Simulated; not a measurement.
The relaxed structure here is a generated cell of TaS2: the first start was made by placing the elements on the sites of a structure type, and the end was not matched to a known phase here, so it may be hypothetical. Known forms of TaS2 include space group No. 164.

The end point of a relaxation of TaS$_{2}$. Space group Pa-3 (No. 205). Computed with PBEsol (plane waves to 420 eV, PAW, scalar-relativistic).

Space group Pa-3 (No. 205); a = 6.0076 Å, b = 6.0076 Å, c = 6.0076 Å, α = 90.00°, β = 90.00°, γ = 90.00°

| atom | site | symmetry | x | y | z |
|---|---|---|---|---|---|
| Ta | 4a | .-3. | 0.0000 | 0.0000 | 0.0000 |
| S | 8c | .3. | 0.3548 | 0.3548 | 0.3548 |

```json
{
  "volume_per_atom": "18.07 Å³",
  "band_gap": "no gap (metallic)",
  "Density of states at the Fermi level": "about 0.81 states/eV/atom (0.05 eV Fermi–Dirac broadening, 6×6×6 k-mesh)",
  "shortest_distances": "S–Ta 2.46 Å; S–S 3.02 Å",
  "k-mesh": "6×6×6"
}
```

Band energies at high-symmetry points (eV from the Fermi level; labels of this space group; no spin-orbit coupling), from −5 eV up to 1.3 eV:

| point | energies |
|---|---|
| Γ | -4.93 -4.93 -4.93 -4.56 -4.56 -4.31 -4.31 -4.05 -4.05 -4.05 -2.29 -2.03 -1.94 -1.94 -1.94 -0.65 -0.65 -0.65 -0.21 -0.21 -0.21 0.07 0.07 0.48 0.48 0.48 0.87 |
| X | -4.84 -4.84 -4.31 -4.31 -4.13 -4.13 -3.48 -3.48 -2.81 -2.81 -2.55 -2.55 -1.73 -1.73 -0.89 -0.89 0.30 0.30 0.35 0.35 0.62 0.62 0.88 0.88 |
| M | -4.37 -4.37 -4.37 -4.37 -3.41 -3.41 -3.41 -3.41 -2.93 -2.93 -2.93 -2.93 -1.73 -1.73 -1.73 -1.73 0.16 0.16 0.16 0.16 0.60 0.60 0.60 0.60 |
| R | -4.16 -4.16 -4.16 -4.16 -3.07 -3.07 -3.07 -3.07 -2.51 -2.51 -2.51 -2.51 -2.33 -2.33 -2.33 -2.33 -0.83 -0.83 -0.83 -0.83 0.13 0.13 0.13 0.13 |
| X1 | -4.84 -4.84 -4.31 -4.31 -4.13 -4.13 -3.48 -3.48 -2.81 -2.81 -2.55 -2.55 -1.73 -1.73 -0.89 -0.89 0.30 0.30 0.35 0.35 0.62 0.62 0.88 0.88 |

The run was made without spin polarisation, so magnetic states were not tested.

The run could not lose the symmetry of its start: the end is stationary, and may be a saddle point rather than a minimum.
